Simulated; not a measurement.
Data:

SiGeC₂:
```cif
data_C2GeSi
_chemical_formula_sum 'Si1 C2 Ge1'
_space_group_name_H-M_alt 'P 1'
_space_group_IT_number 1
_cell_length_a 3.15602
_cell_length_b 3.15602
_cell_length_c 4.45312
_cell_angle_alpha 90.000
_cell_angle_beta 90.000
_cell_angle_gamma 90.000
loop_
_space_group_symop_operation_xyz
  'x, y, z'
loop_
_atom_site_label
_atom_site_type_symbol
_atom_site_fract_x
_atom_site_fract_y
_atom_site_fract_z
_atom_site_occupancy
Si1 Si 0.00000 0.00000 0.00000 1
C1 C 0.50000 0.00000 0.23635 1
Ge1 Ge 0.50000 0.50000 0.50000 1
C2 C 0.00000 0.50000 0.76365 1
```

This is the PBEsol-relaxed structure.

Problem. All from the unnamed program at the PBEsol level (PAW), unless another level is named. Estimate the electronic dielectric constant ε∞ (DFPT).

Solution. 7.58 (xx = yy), 7.63 (zz).

Problem. Next, the largest static χ(2) component?

Solution. 39 pm/V.

Problem. And the Born charges (a third of the trace)?

Solution. Si +2.75, C -2.65, Ge +2.54 e.

Space group P-4m2. The start of the workflow was typed in or built on a structure type; neither database checked (COD, Materials Project) lists it. Its standing as an ambient phase is unchecked. The cell was relaxed with PBEsol under the symmetry of its start; of distortions, only those at the zone centre were tested. Spin–orbit coupling is left out wherever it is not named.

Potentials: the earlier of the program's two PAW sets. The files were generated under PBE; for other functionals the program regenerates the frozen cores, and for LDA and PBEsol the local potential too.
